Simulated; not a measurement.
With LDA in a plane-wave PAW code, AlB$_{2}$ in the hexagonal phase (P6/mmm; Al on 1a, B on 2d) relaxes to a = 2.974 Å, c = 3.229 Å. Against the elements it lies at -0.075 eV/atom, with no fitted shifts.

Electronic character: metallic (no gap).

The bulk modulus is 192 GPa. The relaxed-ion elastic constants in GPa are C11 = 595, C12 = 104, C13 = 2.5, C33 = 427, C44 = 46.3. The elastic constants imply a Debye temperature near 1030 K. The highest mode at Γ lies at 997 cm⁻¹.

The LDA relaxation kept the symmetry of its start; of distortions, only those at the zone centre were tested. As this level gives no gap, shear constants depend on the k-mesh and smearing (Fermi–Dirac, 0.1 eV here). As this level gives no gap, phonon frequencies hold no LO–TO term and depend on the k-mesh and smearing (Fermi–Dirac, 0.1 eV here). The references are the lowest solids computed at this level, not always the standard phases.

Potentials: the later of the program's two PAW sets.
